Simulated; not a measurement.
Input:

Input:
```yaml
crystal:
  lattice:
    - [2.5240038775, 1.4572343181, 4.733324732]
    - [-2.5240038775, 1.4572343181, 4.733324732]
    - [0.0, -2.9144686362, 4.733324732]
  atoms:
    - { symbol: Sn, position: [0.0, 0.0, 0.0] }
    - { symbol: Au, position: [0.670524674, 0.670524674, 0.670524674] }
    - { symbol: Au, position: [0.329475326, 0.329475326, 0.329475326] }
    - { symbol: Au, position: [0.5, 0.1729777239, 0.8270222761] }
    - { symbol: Au, position: [0.8270222761, 0.5, 0.1729777239] }
    - { symbol: Au, position: [0.1729777239, 0.8270222761, 0.5] }
kpoints:
  mp_grid: { grid: [10, 10, 10] }
  band_path:
    path:
      - [[0.0, 0.0, 0.0], [0.5, 0.5, 0.5], [0.770145288, 0.229854712, 0.5]]  # Γ-T-H_2
      - [[0.5, -0.229854712, 0.229854712], [0.5, 0.0, 0.0], [0.0, 0.0, 0.0], [0.364927356, -0.364927356, 0.0]]  # H_0-L-Γ-S_0
      - [[0.635072644, 0.0, 0.364927356], [0.5, 0.0, 0.5], [0.0, 0.0, 0.0]]  # S_2-F-Γ
    npoints: 16
basis: { xc_grid: 2 }
hamiltonian:
  xc: lda
  pseudopotentials: { kind: paw }
scf:
  n_extra_bands: 12
  convergence: { dr2_threshold: 0.0000000001 }
  occupations: { method: gaussian, width: 0.1 }
checkpoint: { write: metal.run }
output:
  forces: true
  stress: true
  eigenvalues: true
  cutoff_correction: 700 eV
  dos:
    e_range: [-15.0, 12.0]
    de: 0.05
    nscf_kmesh: { grid: [15, 15, 15] }
    projected: { site_lists: { cell: [Au, Sn] } }
```

Output (shortened):

```
Pseudopotential: Sn, paw, valence charge 14
Pseudopotential: Au, paw, valence charge 19
Functional definition: SPW92
Crystal: 6 atoms, lattice volume = 104.457 Å³
Basis set: ecut = 420 eV, 2067 PW (Γ), exchange–correlation on 80×80×80 points (8 copies of the dense FFT grid, shifted against one another)
Bands: 67, of which v1, the nominal top of the filled ones, is band 55 counted from 1 (54 counted from 0)
Symmetry: 6 space group operations
Space group: R32 (ITA 155), of the structure as read, at distance tolerance 4.7e-5 Å
k-points: 116 of 1000 (time reversal used)
SCF iter   1: F=—  HF=-70204.628367 eV  |F-HF|=—  |Δ(HF+E_count)|=         —  Δρ=8.16e-3  dr2=3.33e-2  ethr=1.77e-3  ⟨swp⟩=6.1  Hψ=27833  notcnv=0  defer=143
preconditioner: auto → Kerker (q_TF=auto, 2.748 Å⁻¹)
SCF iter   2: F=—  HF=-70204.621159 eV  |F-HF|=—  |Δ(HF+E_count)|=   7.21e-3  Δρ=4.14e-3  dr2=7.46e-3  ethr=3.06e-5  ⟨swp⟩=2.0  Hψ=11574  notcnv=0  defer=208
SCF iter   3: F=—  HF=-70204.618775 eV  |F-HF|=—  |Δ(HF+E_count)|=   2.38e-3  Δρ=6.07e-4  dr2=2.01e-4  ethr=6.84e-6  ⟨swp⟩=2.0  Hψ=9895  notcnv=0  defer=208
SCF iter   4: F=—  HF=-70204.618758 eV  |F-HF|=—  |Δ(HF+E_count)|=   1.70e-5  Δρ=1.15e-4  dr2=1.72e-5  ethr=1.85e-7  ⟨swp⟩=2.0  Hψ=13207  notcnv=0  defer=208
SCF iter   5: F=—  HF=-70204.618749 eV  |F-HF|=—  |Δ(HF+E_count)|=   8.92e-6  Δρ=3.22e-5  dr2=2.45e-6  ethr=1.58e-8  ⟨swp⟩=2.2  Hψ=11067  notcnv=0  defer=208
SCF iter   6: F=—  HF=-70204.618766 eV  |F-HF|=—  |Δ(HF+E_count)|=   1.66e-5  Δρ=1.18e-5  dr2=1.77e-7  ethr=2.25e-9  ⟨swp⟩=2.2  Hψ=10932  notcnv=0  defer=208
SCF iter   7: F=—  HF=-70204.618766 eV  |F-HF|=—  |Δ(HF+E_count)|=   5.35e-8  Δρ=4.06e-6  dr2=3.12e-8  ethr=1.62e-10  ⟨swp⟩=2.0  Hψ=12119  notcnv=0  defer=208
SCF iter   8: F=—  HF=-70204.618766 eV  |F-HF|=—  |Δ(HF+E_count)|=   6.53e-9  Δρ=1.13e-6  dr2=1.79e-9  ethr=2.86e-11  ⟨swp⟩=2.2  Hψ=9797  notcnv=0  defer=208
SCF iter  10: F=-70204.618766 eV  HF=-70204.618766 eV  |F-HF|=1.46e-11  |Δ(HF+E_count)|=  5.82e-11  Δρ=9.26e-8  dr2=7.10e-12  ethr=1.00e-12  ⟨swp⟩=9.5  Hψ=34349  notcnv=0
SCF 1 converged in 10 iterations: F = -70204.618766 eV  dr2 = 7.10e-12
NSCF: frozen V_eff on 115 k-points
NSCF: frozen V_eff on 344 k-points
SCF converged after 10 iterations
Free energy (F): -70204.618766 eV
Harris-Foulkes:  -70204.618766 eV  (|F-HF|=1.46e-11)
Internal energy: -70204.612134 eV  (E = F + TS)
E sigma→0 (E₀):  -70204.615450 eV
Entropy (-TS):   -0.006632 eV (-1.105 meV/atom)
Estimated correction to a cutoff of 700 eV: -0.008858 eV
Fermi energy:    19.778914 eV
--- Per-component energies (eV) ---
  E_band       = -1110.591415
  E_kinetic    = 3218.321901
  E_local      = -9395.966685  (includes V_loc(G=0)·N_el)
  E_nonlocal   = 377.854485
  E_hartree    = 4179.801060
  E_xc         = -1515.336777
  E_vxc        = -1477.433669  (∫ρ·V_xc dr)
  E_paw        = -51113.513392  (= ΣΔE_a)
  E_vpaw       = -2192.976002  (= ΣTr[D̂ρ^β])
  E_aug_tail   = 0.006574  (compensation charges beyond the density's cutoff)
  E_ewald      = -15958.817786
  E_core_change = 3.038487  (= ΣΔE_core)
  E_smearing   = -0.006632  (= −TS)
  E_closure    = 0.000000  (closes the sum)
  Σ components = -70204.618766   (vs F -70204.618766, Δ=0.00e0)
  [band-id]    e_kinetic+e_local+e_nonlocal+2·e_hartree+e_vxc+e_vpaw+e_augmentation_tail = -1110.591276   (vs E_band -1110.591415, Δ=1.39e-4)
--- Forces (eV/Å), atoms counted from 1 ---
  atom   1  Sn     0.00000000     0.00000000     0.00000000
  atom   2  Au     0.00000000     0.00000000     0.00069425
  atom   3  Au     0.00000000     0.00000000    -0.00069425
  atom   4  Au    -0.00022786     0.00039466     0.00000000
  atom   5  Au    -0.00022786    -0.00039466     0.00000000
  atom   6  Au     0.00045572     0.00000000     0.00000000
  max |Σ_I F_I| component: 7.81e-17 eV/Å
--- Stress (GPa, compression-positive) ---
       -0.002765       0.000000       0.000000
        0.000000      -0.002765       0.000000
        0.000000       0.000000      -0.004863
  P = ⅓ Tr σ = -0.0035 GPa (-0.035 kbar)
--- Band table (eV; the first three rows and the last of 116) ---
  k-point 0: bands = ["-86.1980", "-86.1928", "-86.0901", "-86.0825", "-86.0825", "-37.5890", "-37.5890", "-37.5657", "-37.5172", "-37.5172", "-37.5102", "-37.4523", "-37.4523", "-37.4519", "-37.4109", "-37.4109", "-37.4022", "-37.3636", "-37.3173", …
  k-point 1: bands = ["-86.1979", "-86.1929", "-86.0898", "-86.0826", "-86.0826", "-37.5906", "-37.5870", "-37.5636", "-37.5180", "-37.5164", "-37.5109", "-37.4613", "-37.4533", "-37.4444", "-37.4112", "-37.4083", "-37.3983", "-37.3636", "-37.3219", …
  k-point 2: bands = ["-86.1976", "-86.1933", "-86.0892", "-86.0830", "-86.0828", "-37.5930", "-37.5829", "-37.5577", "-37.5201", "-37.5160", "-37.5112", "-37.4686", "-37.4557", "-37.4406", "-37.4107", "-37.4025", "-37.3888", "-37.3628", "-37.3345", …
  k-point 115: bands = ["-86.1978", "-86.1928", "-86.0902", "-86.0825", "-86.0825", "-37.5848", "-37.5848", "-37.5130", "-37.5130", "-37.4944", "-37.4923", "-37.4770", "-37.4575", "-37.4575", "-37.4334", "-37.4128", "-37.4128", "-37.3978", "-37.3187", …
```

Cost: roughly 7 core-minutes on shared cores.

The workflow started from a Materials Project entry (that database holds measured and hypothetical structures alike); the Crystallography Open Database files this formula in space group No. 155, but the cells were not matched. Its standing as an ambient phase is unchecked. The LDA relaxation kept the symmetry of its start; whether a distortion lowers the energy is not shown. Scalar-relativistic: spin–orbit coupling is off unless named, which matters more the heavier the elements.

Potentials: the later of the program's two PAW sets.

The program is a plane-wave DFT code.
